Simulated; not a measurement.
Relaxed PbS (rock salt):

```xyz
4
Lattice="0.0000 5.8457 5.8457 2.9228 2.9228 5.8457 2.9228 2.9228 0.0000" Properties=species:S:1:pos:R:3 pbc="T T T"
Pb     0.0000     0.0000     0.0000
Pb     2.9228     5.8457     2.9228
S      2.9228     2.9228     2.9228
S      2.9228     5.8457     5.8457
```

The atoms are displaced by Q × the pattern below (from a DFPT mode at X = (0.5, 0.5, 0.0), largest move 1; Q in Å), at fixed cell. It is one choice among 2 degenerate patterns. (q is in reciprocal vectors of the primitive cell; the cell shown is doubled to hold the pattern.)

```json
[
 {"atom": "Pb1", "x": "0.000", "y": "-0.079", "z": "0.000"},
 {"atom": "Pb2", "x": "0.000", "y": "0.079", "z": "0.000"},
 {"atom": "S3", "x": "0.000", "y": "-1.000", "z": "0.000"},
 {"atom": "S4", "x": "0.000", "y": "1.000", "z": "0.000"}
]
```

The numbers are results of LDA (plane waves to 420 eV, PAW, scalar-relativistic), not measurements. k mesh 14×14×14 (Γ-centred), Fermi-Dirac smearing 0.05 eV. Energies are smeared free energies. PbS was relaxed with its symmetry unable to fall. Spin-orbit coupling is left out, though Pb is heavy. The relaxation of PbS began in Pnma and ended in this group. The zero of ΔE is the undisplaced structure.

The scan covers Q from -0.280 to 0.280 Å in 13 points.

**Question.** Is this a single well or a double well?

**Answer.** A single well with its minimum at or next to zero displacement.

**Question.** Which space group does the distorted structure have?

**Answer.** Cmcm (No. 63), lowered from Fm-3m.

**Question.** What is the energy change at Q = 0.280 Å?

**Answer.** 160.1 meV/cell.

**Question.** What harmonic wavenumber does the curvature at Q = 0 give?

**Answer.** 110 cm⁻¹.

(For displaced atoms, the force is minus the slope of the energy, and its curvature is a force constant, which sets phonon frequencies.)
